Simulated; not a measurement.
hypothetical WTe$_{2}$ (rutile type, space group P4_2/mnm)

Space group P4₂/mnm (No. 136); a = b = 6.596 Å, c = 3.577 Å, α = β = γ = 90.00°

```
atom  site  symmetry       x       y       z
----  ----  --------  ------  ------  ------
W       2a      m.mm  0.0000  0.0000  0.0000
Te      4g      m.2m  0.2150  0.2150  0.5000
```

The relaxed cell is deformed in two ways at once: its volume V is scaled, and at that volume it is stretched along z (the c axis of the conventional cell) so that c/a changes. Fractional atomic positions are held.

The numbers are results of PBEsol (plane waves to 420 eV, PAW, scalar-relativistic), not measurements. k mesh 7×7×13 (Γ-centred), Fermi-Dirac smearing 0.05 eV. E stands for the smeared free energy. Stress and pressure are positive under compression. As the atoms are clamped, bonds stretch with the cell, which overstates energies and stresses. With partly filled bands, the response to shear is sensitive to the k mesh, so small differences along c/a are uncertain. Spin-orbit coupling is left out, though Te and W are heavy. WTe2 is run without spin polarisation. WTe2 was placed on the rutile prototype; in this space group it isn't among the measured cells at hand, so it is a hypothetical phase, unless it forms under other conditions; the measured ambient cells at hand have space group No. 31. WTe2 was relaxed with its symmetry unable to fall. The zero of ΔE is the relaxed starting cell.

ΔE (eV/atom), with V/V₀ across and (c/a)/(c/a)₀ down:

```
(c/a)/(c/a)₀ \ V/V₀  0.920  0.947  0.973  1.000  1.027  1.053  1.080
-------------------  -----  -----  -----  -----  -----  -----  -----
0.960                0.066  0.031  0.013  0.008  0.014  0.031  0.057
0.973                0.063  0.028  0.009  0.003  0.010  0.027  0.052
0.987                0.062  0.026  0.007  0.001  0.007  0.023  0.049
1.000                0.063  0.027  0.006  0.000  0.006  0.022  0.047
1.013                0.066  0.029  0.008  0.001  0.006  0.022  0.046
1.027                0.070  0.032  0.011  0.003  0.008  0.023  0.047
1.040                0.077  0.038  0.015  0.007  0.011  0.026  0.050
```

P (GPa), with V/V₀ across and (c/a)/(c/a)₀ down:

```tsv
(c/a)/(c/a)₀ \ V/V₀	0.920	0.947	0.973	1.000	1.027	1.053	1.080
0.960	10.1	6.1	2.7	-0.3	-2.8	-5.0	-6.9
0.973	10.2	6.2	2.8	-0.2	-2.8	-5.0	-6.8
0.987	10.4	6.4	2.9	-0.1	-2.7	-4.9	-6.8
1.000	10.6	6.5	3.0	0.0	-2.6	-4.8	-6.7
1.013	10.7	6.7	3.1	0.1	-2.5	-4.7	-6.6
1.027	10.9	6.8	3.3	0.3	-2.4	-4.6	-6.5
1.040	11.1	7.0	3.5	0.4	-2.2	-4.5	-6.4
```

Derived quantities:

```
Item                                                                                                                               Value
--------------------------------------------------------------------------------------  ------------------------------------------------
Modulus against c/a change at fixed volume, (3/4V)·∂²E/∂(ln c/a)² (fit, atoms clamped)   43 GPa, an upper bound as the atoms could relax
Lowest place on the grid                                                                 V/V₀ = 1.000, (c/a)/(c/a)₀ = 1.000 (0 meV/atom)
Highest place on the grid                                                               V/V₀ = 0.920, (c/a)/(c/a)₀ = 1.040 (77 meV/atom)
```

(A scan under strain: stresses follow from slopes of the energy per volume, elastic moduli from its curvatures.)
